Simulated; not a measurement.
CoPt (L1₀ or tetragonal B2), relaxed with PBEsol (plane waves, PAW): a = 2.6583 Å, b = 2.6583 Å, c = 3.6633 Å, α = 90.00°, β = 90.00°, γ = 90.00°.

- ΔH_f (eV/atom) = -0.07
- B₀ by P(V) fit (GPa) = 251
- spin order and moments (μB) = ferromagnetic; net 1.10 per atom; largest site about 1.8

The same phase is relaxed and computed with r²SCAN in the same code. What are the cell and these values now?

a = b = 2.6759 Å, c = 3.7301 Å, α = β = γ = 90.00°.

- ΔH_f (eV/atom): -0.14
- B₀ by P(V) fit (GPa): 228
- spin order and moments (μB): ferromagnetic; net 1.22 per atom; largest site about 2.1

Spin orders computed, not proven ground states: CoPt, L1₀ or tetragonal B2 with PBEsol ferromagnetic; CoPt, L1₀ or tetragonal B2 with r²SCAN ferromagnetic. All cells were relaxed under the symmetry of their starts (and spin orders); stability against distortions was not tested throughout. Scalar-relativistic: spin–orbit coupling is off unless named, which matters more the heavier the elements.

Potentials: the later of the program's two PAW sets.

The program is a plane-wave DFT code.

Formation energies count from the lowest solids of the elements computed at the same level, not from gases.
